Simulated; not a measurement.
Li3Sb in space group Fm-3m (No. 225; Li on 4b, Li on 8c, Sb on 4a), a = b = c = 6.545 Å, α = β = γ = 90.00°; the cell used has 4 atoms.

Relaxed with r²SCAN. Independent-particle spectrum: no excitons, no local fields, no scissors shift; 0.1 eV broadening; ε₁ of the summed bands alone.

### Question
Tabulate the dielectric function from r²SCAN in a plane-wave PAW code.

### Answer


| E (eV) | ε₁ xx | ε₂ xx |
|---|---|---|
| 0.0 | 9.04 | 0.00 |
| 0.3 | 9.09 | 0.00 |
| 0.6 | 9.22 | 0.00 |
| 0.9 | 9.47 | 0.00 |
| 1.2 | 9.83 | 0.00 |
| 1.5 | 10.36 | 0.00 |
| 1.8 | 11.11 | 0.00 |
| 2.1 | 12.21 | 0.00 |
| 2.4 | 13.88 | 0.00 |
| 2.7 | 16.71 | 0.00 |
| 3.0 | 23.00 | 0.19 |
| 3.3 | 39.77 | 13.72 |
| 3.6 | 21.48 | 44.79 |
| 3.9 | -11.96 | 31.22 |
| 4.2 | -11.27 | 17.73 |
| 4.5 | -8.97 | 11.64 |
| 4.8 | -7.16 | 8.80 |
| 5.1 | -5.92 | 7.06 |
| 5.4 | -4.83 | 6.04 |
| 5.7 | -4.80 | 6.06 |
| 6.0 | -4.91 | 4.69 |
| 6.3 | -4.48 | 3.71 |
| 6.6 | -4.00 | 2.97 |
| 6.9 | -3.58 | 2.48 |
| 7.2 | -3.16 | 2.04 |
| 7.5 | -2.77 | 1.70 |
| 7.8 | -2.43 | 1.46 |
| 8.1 | -2.14 | 1.27 |
| 8.4 | -1.90 | 1.12 |
| 8.7 | -1.68 | 0.97 |
| 9.0 | -1.47 | 0.85 |
| 9.3 | -1.29 | 0.76 |
| 9.6 | -1.13 | 0.67 |
| 9.9 | -0.96 | 0.61 |
| 10.2 | -0.83 | 0.56 |
| 10.5 | -0.71 | 0.52 |
| 10.8 | -0.60 | 0.48 |
| 11.1 | -0.51 | 0.46 |
| 11.4 | -0.42 | 0.42 |
| 11.7 | -0.34 | 0.39 |
| 12.0 | -0.24 | 0.36 |

### Question
From ε at 4.0 eV (xx: -11.70 + 25.05i), find n, k, the normal reflectivity and the absorption coefficient.

### Answer
n = 2.82, k = 4.435, R = 67 %, α = 2kE/ħc = 1800000 cm⁻¹.

With all bands, ε∞ without local fields is 9.11.

The first step of the workflow began from a Materials Project structure, measured or hypothetical; the Crystallography Open Database files this formula in space group No. 225, but the cells were not matched. Whether it is the stable phase at ambient conditions was not checked. The r²SCAN relaxation kept the symmetry of its start; of distortions, only those at the zone centre were tested. Spin–orbit coupling is left out wherever it is not named.

Potentials: the later of the program's two PAW sets.
